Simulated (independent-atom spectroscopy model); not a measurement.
Simulated ion backscattering from a thin film (Rutherford cross sections with L'Ecuyer screening, mean atomic weights, no energy loss or resonances); ideal resolution, and atoms about as light as the ion give no peak. Conditions: 3 MeV ⁷Li ions, scattering angle 170°.

Problem. Which composition gives this spectrum?

| energy (keV) | relative intensity |
| --- | --- |
| 139 | 0.82 |
| 1730 | 12.2 |
| 2517 | 100.0 |

In this model the signal per atom, relative to the largest, is 0.00204 for the peak at 139, 0.122 for the peak at 1730, 1.00 for the peak at 2517.

A. Tb₂VB₃
B. Tb₂V₃B₄
C. TbVB₄
D. Tb₂V₃B₅

Solution. C. Assignments: 139 B, 1730 V, 2517 Tb. Intensity over signal per atom gives B 0.82/0.00204 ≈ 400, V 12.2/0.122 ≈ 100, Tb 100.0/1.00 ≈ 100, in the ratio 4 : 1 : 1.
